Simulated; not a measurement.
Input:

InP:
```
CELL_PARAMETERS angstrom
      4.13899     0.00000     0.00000
     -2.06950     3.58447     0.00000
      0.00000     0.00000     9.35163
ATOMIC_POSITIONS crystal
  In 0.50055 0.00000 0.66667
  In 0.00000 0.50055 0.33333
  In 0.49945 0.49945 0.00000
  P  0.50029 0.00000 0.16667
  P  0.00000 0.50029 0.83333
  P  0.49971 0.49971 0.50000
```

This is the r²SCAN-relaxed structure.

Question: All from the unnamed program at the r²SCAN level (PAW), unless another level is named. Give the Bader charges.

Answer: In +0.96, P -0.96 e.

Space group P3_221 (very nearly P6_222). The start of the workflow was typed in or built on a structure type; neither database checked (COD, Materials Project) lists it. It is not the phase usual at ambient conditions (space group No. 216). Symmetry was held in the r²SCAN relaxation; its stability against distortions is not shown here.

Potentials: the earlier of the program's two PAW sets. The files were generated under PBE; for other functionals the program regenerates the frozen cores, and for LDA and PBEsol the local potential too.
